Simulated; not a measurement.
Data:

CaCu5:
```
CaCu5
1.0
    5.12381     0.00000     0.00000
   -2.56191     4.43735     0.00000
    0.00000     0.00000     4.04616
Ca Cu
1 5
Direct
  0.00000   0.00000   0.00000
  0.33333   0.66667   0.00000
  0.66667   0.33333   0.00000
  0.50000   0.00000   0.50000
  0.50000   0.50000   0.50000
  0.00000   0.50000   0.50000
```

This is the PBE-relaxed structure.

Task: All from DFT-PBE with PAW potentials, unless another level is named. Estimate the formation energy from the elements (no fitted shifts).

Result: -0.13 eV/atom.

Task: What about the density of states at the Fermi level?

Result: 0.40 states/eV per atom (mean over ±0.08 eV).

Space group P6/mmm. The first step of the workflow began from a Materials Project structure, measured or hypothetical; the Crystallography Open Database copy checked does not list it. Its standing as an ambient phase is unchecked. The cell was relaxed with PBE under the symmetry of its start; of distortions, only those at the zone centre were tested. No spin polarisation was allowed. The references are the lowest solids computed at this level, not always the standard phases.

Potentials: the later of the program's two PAW sets.
